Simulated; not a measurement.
fluorite-structured PaSb2

Level of theory: DFT, PBEsol, scalar-relativistic, collinear spin; plane waves to 420 eV with PAW datasets, 8×8×8 k-mesh, Gaussian smearing of 0.05 eV. The datasets are the program's generated set soft_2.

```xyz
3
Lattice="0.0000 3.5755 3.5755 3.5755 0.0000 3.5755 3.5755 3.5755 0.0000" Properties=species:S:1:pos:R:3 pbc="T T T"
Pa    0.0000    0.0000    0.0000
Sb    1.7878    1.7878    1.7878
Sb    5.3633    5.3633    5.3633
```

The structure was built from a prototype; whether the compound forms in it isn't claimed.

Magnetic state: non-magnetic, site spin moments none.

The run above is the reference. The same cell was run again with other input settings; several of them aren't fit for production, so the rows show the settings' effect and aren't properties of the material.

```tsv
keys changed	outcome	ΔE (meV/atom)	P (GPa)	gap on the mesh (eV)	cell moment (μB)	largest force component (eV/Å)	SCF iterations	rough core-seconds	new warnings
none (reference)	converged	0.0	0.0	metal	0.00	0.000	–	–	–
scf.mixing.algorithm: "msr1"; scf.mixing.beta: 0.05; scf.mixing.ndim: 4	converged	0.0	0.0	metal	0.00	0.000	17	22	given moment on shells
scf.n_extra_bands: 1	converged	0.0	0.0	metal	0.00	0.000	13	13	given moment on shells; moment headroom below auto
```

These changes also left energy (to 0.1 meV/atom), pressure, gap, moment and forces as in the reference: scf.eigensolver.kind: "davidson".

ΔE is the energy with the smearing extrapolated to zero. It is left out where the change alters the Hamiltonian or the spin treatment. The varied runs start from atomic densities (corrected by the program's trained start where that serves), with the default search for lower states unless a row changes it.

**Question.** What happens with these changes: scf.lower_state_search: "light"; basis.ecutrho_ratio: 4 → 8; scf.occupations.method: "gaussian" → "fermi_dirac"?

**Answer.** outcome converged, ΔE (meV/atom) -0.3, P (GPa) 0.0, gap on the mesh (eV) metal, cell moment (μB) 0.00, largest force component (eV/Å) 0.000, SCF iterations 11, rough core-seconds 18, new warnings given moment on shells.

Changing scf.eigensolver.kind only steers the path to self-consistency, so the energy stays within 0.5 meV/atom.

1 further run (cut off, refused for memory, with changed atoms or starts, or in doubt) is left out.

Of the reference: For elements this heavy, spin–orbit coupling would shift levels and gaps; it isn't included here. The starting moments died out; a magnetic state reached from other starts isn't excluded.

Hardware for the timed runs behind this: 4 threads of Arm Neoverse V1. The hosts were shared, and the program was a development build.
